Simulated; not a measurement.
KNbO3 (cubic perovskite)

```yaml
crystal:
  lattice:
    - [4.02662, 0.00000, 0.00000]
    - [0.00000, 4.02662, 0.00000]
    - [0.00000, 0.00000, 4.02662]
  atoms:
    - { symbol: K, position: [0.00000, 0.00000, 0.00000] }
    - { symbol: Nb, position: [0.50000, 0.50000, 0.50000] }
    - { symbol: O, position: [0.00000, 0.50000, 0.50000] }
    - { symbol: O, position: [0.50000, 0.50000, 0.00000] }
    - { symbol: O, position: [0.50000, 0.00000, 0.50000] }
```

The volume is varied about the relaxed value V₀ at fixed cell shape. Symmetry pins the atoms to their sites.

These are PBE (plane waves to 420 eV, PAW, scalar-relativistic) values and carry that method's errors. k mesh 8×8×8 (Γ-centred), Fermi-Dirac smearing 0.05 eV. Energies are smeared free energies. Stress and pressure are positive under compression. KNbO3 is run without spin polarisation. KNbO3 was relaxed with its symmetry unable to fall. The PAW data are the program's earlier set. This is a high-temperature form of KNbO3. The zero of ΔE is the relaxed starting cell.

The scan covers V/V₀ from 0.940 to 1.060 in 13 points.

**Question.** What pressure does the cell carry at V/V₀ = 0.940?

**Answer.** 12.5 GPa.

**Question.** What is ΔE at V/V₀ = 1.060?

**Answer.** 23.1 meV/atom.

(Under strain, the slope of the energy per volume gives the stress and its curvature an elastic modulus.)
